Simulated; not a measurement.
**Question.** Monolayer Ti2CFH (Janus MXene-type, P3m1 in the vacuum cell, 5 atoms) is relaxed with DFT-r²SCAN+D4 with PAW potentials. What in-plane lattice and thickness result?

**Answer.** a = 3.024 Å; 4.49 Å between the outermost nuclei.

Electronic character: metallic. Work function: 4.41 from the upper, 4.07 eV from the lower vacuum level. Step of the vacuum level across the layer: 0.34 eV. Bader charges: H -0.67, Ti +1.65 to +1.81, C -2.00, F -0.78 e.

The layer was typed in or built on a layer type; whether it exists free-standing was not checked. The cell was relaxed with r²SCAN+D4 under the symmetry of its start; its stability against distortions is not shown here. The run is not spin-polarised. Without spin polarisation and U, an open-shell compound can come out a false metal.

Potentials: the later of the program's two PAW sets.
